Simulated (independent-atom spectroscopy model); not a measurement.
Simulated microprobe data: single-scattering Monte Carlo (8000 tracks, Dirac elastic cross sections, Joy-Luo stopping), k-ratios against notional pure-element standards, absorption on the way out, no fluorescence or Coster-Kronig feeding. H to Be give no line.

Q: At 20 keV and take-off angle 52.5° a compound of density 6.838 g/cm³ gives the k-ratios Ni Kα 0.284, Sb Lα 0.512, S Kα 0.132. It holds only these elements. What is its simplest formula?

A: The composition follows by iterating the matrix correction: NiSbS, with mass fractions Ni 27.6 %, Sb 57.3 %, S 15.1 %. The matrix corrections, mass fraction over k-ratio, are Ni 0.97, Sb 1.12, S 1.14; the escaping fractions of the generated X-rays are Ni 0.94, Sb 0.86, S 0.70.

Run: 1.0 s of CPU time on 1 thread of Intel(R) Xeon(R) Processor @ 2.60GHz (shared host), peak memory 0.87 GiB. The time includes the standards where they had not yet been cached.
